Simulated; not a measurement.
Problem. ZrSiS in space group P4/nmm (No. 129; Zr on 2c, Si on 2a, S on 2c) is relaxed with PBE (plane waves, PAW). What lattice parameters of the conventional cell result?

Solution. a = 3.553 Å, c = 8.139 Å.

Problem. Give the free coordinates with the occupied sites.

Solution. In one choice of origin and axes:

| atom | site | symmetry | x | y | z |
|---|---|---|---|---|---|
| Zr | 2c | 4mm | 0.5000 | 0.0000 | 0.2692 |
| Si | 2a | -4m2 | 0.0000 | 0.0000 | 0.0000 |
| S | 2c | 4mm | 0.0000 | 0.5000 | 0.3781 |

Problem. Is it a metal or does it have a gap at this level?

Solution. No gap at this level.

The workflow started from a Materials Project entry (that database holds measured and hypothetical structures alike); the Crystallography Open Database files this formula in space group No. 129, but the cells were not matched. Its standing as an ambient phase is unchecked. Symmetry was held in the PBE relaxation; its stability against distortions is not shown here. The run is not spin-polarised. Spin–orbit coupling is left out wherever it is not named.

Potentials: the later of the program's two PAW sets.
